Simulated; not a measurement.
The cell whose phonons are given is a generated cell of Sr: the first start was made by placing the elements on the sites of a structure type, and the end was not matched to a known phase here, so it may be hypothetical. Known forms of Sr include space group No. 225.

Phonons of a relaxed structure of Sr by density-functional perturbation theory (low response-accuracy setting, no LO–TO term) at Γ and zone-boundary points with q components 0 or ½ of the primitive reciprocal vectors. Level of theory: PBEsol (plane waves to 420 eV, PAW, scalar-relativistic). Γ-centred k-mesh 14×14×4, Fermi–Dirac smearing 0.05 eV. The values are rounded to 5 cm⁻¹; in metals and narrow-gap cells they move by 10 % and more with mesh and smearing.

```yaml
crystal:
  lattice:
    - [4.18623, 0.00000, 0.00000]
    - [-2.09312, 3.62538, 0.00000]
    - [0.00000, 0.00000, 13.73978]
  atoms:
    - { symbol: Sr, position: [0.00000, 0.00000, 0.00000] }
    - { symbol: Sr, position: [0.00000, 0.00000, 0.50000] }
    - { symbol: Sr, position: [0.33333, 0.66667, 0.25000] }
    - { symbol: Sr, position: [0.66667, 0.33333, 0.75000] }
```

Space group P6₃/mmc (No. 194), AFLOW prototype A_hP4_194_ac (A3', as in La).

```json
[
 {"q": "Γ", "wavenumbers (cm⁻¹; i marks imaginary)": "0 (×3), 30 (×2), 35 (×2), 45 (×2), 70, 75, 95"},
 {"q": "M (½, 0, 0)", "wavenumbers (cm⁻¹; i marks imaginary)": "50 (×2), 65 (×3), 75, 80, 85, 95 (×2), 100, 105"},
 {"q": "A (0, 0, ½)", "wavenumbers (cm⁻¹; i marks imaginary)": "15 (×4), 40 (×2), 45 (×4), 90 (×2)"},
 {"q": "L (½, 0, ½)", "wavenumbers (cm⁻¹; i marks imaginary)": "55 (×2), 60 (×2), 75 (×2), 80 (×2), 95 (×2), 105 (×2)"}
]
```

No instability shows at these points (nothing beyond 15i cm⁻¹, the threshold used here). Other wavevectors were not sampled, so this does not prove stability.

No spin polarisation in the result.
